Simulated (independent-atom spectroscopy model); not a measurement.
# X-ray reflectivity of Si / MgO

Calculated: specular X-ray reflectivity by Parratt recursion with Névot-Croce roughness and Henke factors; no beam divergence or background; θ is the grazing angle of incidence, not 2θ. Photon energy 8047.8 eV; layers from the top.

```tsv
layer	density (g/cm³)	thickness (nm)	roughness of its top (nm)
Si	2.14	6.73	0.87
MgO	3.58	substrate	0.87
```

(θ (°), log₁₀ R): (0.100, -0.01), (0.150, -0.01), (0.200, -0.02), (0.250, -0.04), (0.300, -1.22), (0.350, -2.56), (0.400, -3.91), (0.450, -2.91), (0.500, -2.71), (0.550, -2.69), (0.600, -2.76), (0.650, -2.89), (0.700, -3.06), (0.750, -3.28), (0.800, -3.55), (0.850, -3.89), (0.900, -4.32), (0.950, -4.91), (1.000, -5.55), (1.050, -5.30), (1.100, -5.00), (1.150, -4.87), (1.200, -4.84), (1.250, -4.89), (1.300, -4.99), (1.350, -5.15), (1.400, -5.35), (1.450, -5.61), (1.500, -5.95), (1.550, -6.38), (1.600, -6.97), (1.650, -7.54), (1.700, -7.30), (1.750, -7.04), (1.800, -6.93), (1.850, -6.92), (1.900, -6.99), (1.950, -7.11), (2.000, -7.29), (2.050, -7.51), (2.100, -7.80), (2.150, -8.15), (2.200, -8.60)

The reflectivity stays below one half from 0.3° on. Away from its ends the grid shows 3 minima deeper than 0.02 in log₁₀ R, and log₁₀ R is -8.6 at 2.2°.
